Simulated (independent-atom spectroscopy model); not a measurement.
Simulated ion backscattering from a thin film (Rutherford cross sections with L'Ecuyer screening, mean atomic weights, no energy loss or resonances); ideal resolution, and atoms about as light as the ion give no peak. Conditions: 0.3 MeV ¹H ions, scattering angle 165°.

Q: Which composition gives this spectrum?

```
energy (keV)  relative intensity
       281.9               100.0
       291.9                83.6
```

In this model the signal per atom, relative to the largest, is 0.239 for the peak at 281.9, 1.00 for the peak at 291.9.

A. NdCu₅
B. NdCu
C. NdCu₂
D. Nd₂Cu₃

A: A. Assignments: 281.9 Cu, 291.9 Nd. Intensity over signal per atom gives Cu 100.0/0.239 ≈ 420, Nd 83.6/1.00 ≈ 84, in the ratio 5 : 1.
